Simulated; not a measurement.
With LDA in a plane-wave PAW code, SiOs in the CsCl type structure (Pm-3m) relaxes to a = 2.919 Å. Its formation energy from the elements is -0.40 eV/atom, with no fitted shifts.

Electronic character: metallic (no gap).

An equation-of-state fit gives a bulk modulus of 318 GPa.

The first step of the workflow began from a Materials Project structure, measured or hypothetical; the Crystallography Open Database copy checked does not list it. COD files the formula under space group No. 198, so this cell is another polymorph or a model. Its standing as an ambient phase is unchecked. The LDA relaxation kept the symmetry of its start; whether a distortion lowers the energy is not shown. No spin polarisation was allowed. The references are the lowest solids computed at this level, not always the standard phases. Scalar-relativistic: spin–orbit coupling is off unless named, which matters more the heavier the elements.

Potentials: the earlier of the program's two PAW sets. The files were generated under PBE; for other functionals the program regenerates the frozen cores, and for LDA and PBEsol the local potential too.
